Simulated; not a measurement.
## LuZn: settings compared

Input:

```yaml
crystal:
  lattice:
    - [3.531021, 0.0, 0.0]
    - [0.0, 3.531021, 0.0]
    - [0.0, 0.0, 3.531021]
  atoms:
    - { symbol: Lu, position: [0.0, 0.0, 0.0] }
    - { symbol: Zn, position: [0.5, 0.5, 0.5] }
  symmetry: { tolerance: 0.0003 }
kpoints:
  mp_grid: { grid: [5, 5, 5], shift: [0, 0, 0] }
magnetization:
  spin_polarized: false
scf:
  occupations: { method: fermi_dirac, width: 0.0128 }
hamiltonian:
  pseudopotentials: { kind: paw }
  xc: r2scan
basis:
  ecutwfc: 500
output:
  forces: true
  stress: true
  eigenvalues: true
```

Launch command:

```bash
dft run input.yaml --threads 1 --pin off --max-ram 2560MiB --backend cpu --events-out ev --progress --plain --runs-dir out
```

Origin of the cell: a database entry, scaled a little.

Output of this run (shortened):

```
Pseudopotentials: kind: paw
Pseudopotential: Lu, paw, valence charge 25, recommended cutoff 500 eV (meta_gga), Lu.paw
Pseudopotential: Zn, paw, valence charge 12, recommended cutoff 500 eV (meta_gga), Zn.paw
Functional definition: r2SCAN
  exchange = r2scan_x(k0 = k0, k1 = k1, a1 = a1)
  correlation = r2scan_c
Crystal: 2 atoms, lattice volume = 44.025 Å³
Basis set: ecut = 500 eV, 1141 PW (Γ), exchange–correlation on 108×108×108 points (64 copies of the dense FFT grid, shifted against one another)
Bands: 23, of which v1, the nominal top of the filled ones, is band 19 counted from 1 (18 counted from 0)
Symmetry: 48 space group operations
Space group: Pm-3m (ITA 221), of the structure as read, at distance tolerance 1.1e-3 Å
[… 7 lines left out …]
Initial density: superposition of atomic densities (neutral atoms: chi_scale 0, normalization atom), corrected by the library's trained network
Functional: x = r2scan, c = r2scan; τ floored in thin density (d = 2e-4 eV/Å³)
SCF iter   1: F=—  HF=-18070.094718 eV  Δρ=1.61e-2  dr2=6.15e-2  dr2_τ=1.33e-2
SCF iter   2: F=—  HF=-18070.078246 eV  Δρ=5.35e-3  dr2=5.26e-3  dr2_τ=2.70e-3  defer=3
SCF iter   3: F=—  HF=-18070.070737 eV  Δρ=3.57e-3  dr2=2.71e-3  dr2_τ=1.51e-4  defer=3
SCF iter   4: F=—  HF=-18070.071764 eV  Δρ=1.76e-3  dr2=9.15e-4  dr2_τ=4.31e-5  defer=3
SCF iter   5: F=—  HF=-18070.071435 eV  Δρ=6.04e-4  dr2=9.91e-5  dr2_τ=3.48e-6  defer=3
SCF iter   6: F=—  HF=-18070.071516 eV  Δρ=2.28e-4  dr2=1.47e-5  dr2_τ=8.50e-7  defer=3
SCF iter   7: F=—  HF=-18070.071526 eV  Δρ=4.06e-5  dr2=5.85e-7  dr2_τ=1.60e-7  defer=3
SCF iter   8: F=—  HF=-18070.071527 eV  Δρ=1.45e-5  dr2=6.84e-8  dr2_τ=1.60e-9
SCF iter   9: F=-18070.071526 eV  HF=-18070.071527 eV  Δρ=5.92e-6  dr2=1.80e-8  dr2_τ=7.46e-10
SCF 1 converged in 9 iterations: F = -18070.071526 eV  dr2 = 1.80e-8
SCF converged after 9 iterations
Free energy (F): -18070.071526 eV
Harris-Foulkes:  -18070.071527 eV  (|F-HF|=6.32e-8)
Internal energy: -18070.071061 eV  (E = F + TS)
E sigma→0 (E₀):  -18070.071294 eV
Entropy (-TS):   -0.000466 eV (-0.233 meV/atom)
Fermi energy:    12.788754 eV
--- Per-component energies (eV) ---
  E_band       = 25.122723
  E_kinetic    = 547.922650
  E_local      = -8267.608026  (includes V_loc(G=0)·N_el)
  E_nonlocal   = 1181.234441
  E_hartree    = 3463.992827
  E_xc         = -338.540343
  E_vxc        = -346.286227  (∫ρ·V_xc dr)
  E_paw        = -9227.568603  (= ΣΔE_a)
  E_vpaw       = -37.377229  (= ΣTr[D̂ρ^β])
  E_aug_tail   = -0.000046  (compensation charges beyond the density's cutoff)
  E_vtau       = 19.245564  (kinetic-family band-sum trace: ∫τ·v_τ [+ j·A + Jᵃ·Aᵃ] dr)
  E_ewald      = -5429.998865
  E_core_change = 0.494904  (= ΣΔE_core)
  E_smearing   = -0.000466  (= −TS)
  Σ components = -18070.071526   (vs F -18070.071526, Δ=0.00e0)
--- Forces (eV/Å), atoms counted from 1 ---
  atom   1  Lu    -0.000000     0.000000     0.000000
  atom   2  Zn     0.000000    -0.000000    -0.000000
  max |Σ_I F_I| component: 0.0 eV/Å
--- Stress (GPa, compression-positive) ---
       -3.586599      -0.000000       0.000000
       -0.000000      -3.586599       0.000000
        0.000000       0.000000      -3.586599
  P = ⅓ Tr σ = -3.5866 GPa (-35.866 kbar)
```

The same input was run again with these changes:

1. `scf.mixing.algorithm` default → anderson; `scf.mixing.beta` default → 0.05; `scf.mixing.ndim` default → 8
2. `scf.occupations.method` fermi_dirac → gaussian; `scf.occupations.width` 0.0128 → 0.1
3. `hamiltonian.pseudopotentials` { kind: paw } → { kind: nc, accuracy: standard }; `magnetization` { spin_polarized: false } → { noncollinear: true, spin_orbit: true }; typed moments: none
4. `crystal.symmetry` { tolerance: 0.0003 } → { detect: false }; `basis.xc_grid` default → 2

```json
{"run": "base", "end": "converged", "SCF iterations": "9", "P (GPa)": "-3.59", "max force component (eV/Å)": "0.000", "moment (μB)": "–", "ΔE(σ→0) (meV/atom)": "0"}
{"run": "1", "end": "converged", "SCF iterations": "20", "P (GPa)": "-3.59", "max force component (eV/Å)": "0.000", "moment (μB)": "–", "ΔE(σ→0) (meV/atom)": "0.00"}
{"run": "2", "end": "converged", "SCF iterations": "10", "P (GPa)": "-3.67", "max force component (eV/Å)": "0.000", "moment (μB)": "–", "ΔE(σ→0) (meV/atom)": "0.79"}
{"run": "3", "end": "input refused", "SCF iterations": "0", "P (GPa)": "–", "max force component (eV/Å)": "–", "moment (μB)": "–", "ΔE(σ→0) (meV/atom)": "–"}
{"run": "4", "end": "converged", "SCF iterations": "9", "P (GPa)": "-3.59", "max force component (eV/Å)": "0.000", "moment (μB)": "–", "ΔE(σ→0) (meV/atom)": "0.14"}
```

Energies are compared only where functional, datasets, charge and starting cell are the same.

Caveats of the base run: no moments, though an odd count or open d shells may carry them; no spin-orbit coupling, though heavy elements are present; the k mesh is coarse if the cell is a metal.

Time of the base run: 3.3 s on 1 thread of Arm Neoverse V1, on a shared host, peak memory 0.38 GiB, from the program's own first density.
